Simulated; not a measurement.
In the unnamed program at the r²SCAN+D4 level (PAW), TlI in the CsCl type structure (Pm-3m) relaxes to a = 4.245 Å. Tl has 8 nearest neighbours from 3.68 Å (cubic); I has 8 nearest neighbours from 3.68 Å (cubic). Its formation energy from the elements is -0.75 eV/atom, with no fitted shifts.

The Kohn–Sham gap is 2.07 eV (indirect). The valence maximum lies on the Γ–R line, 34 % of the way from Γ and the conduction minimum at R. The screened hybrid HSE06 puts the gap at 2.38 eV. Gap from r²SCAN+D4 with spin–orbit coupling: 1.20 eV. The hole mass is 0.27, 1.5, 1.5 mₑ (principal values).

Bader charges are Tl +0.62, I -0.62 e.

The workflow started from a Materials Project entry (that database holds measured and hypothetical structures alike); the Crystallography Open Database files this formula in space group No. 221, but the cells were not matched. Whether it is the stable phase at ambient conditions was not checked. The cell was relaxed with r²SCAN+D4 under the symmetry of its start; its stability against distortions is not shown here. The references are the lowest solids computed at this level, not always the standard phases. Spin–orbit coupling is left out wherever it is not named.

Potentials: the later of the program's two PAW sets.
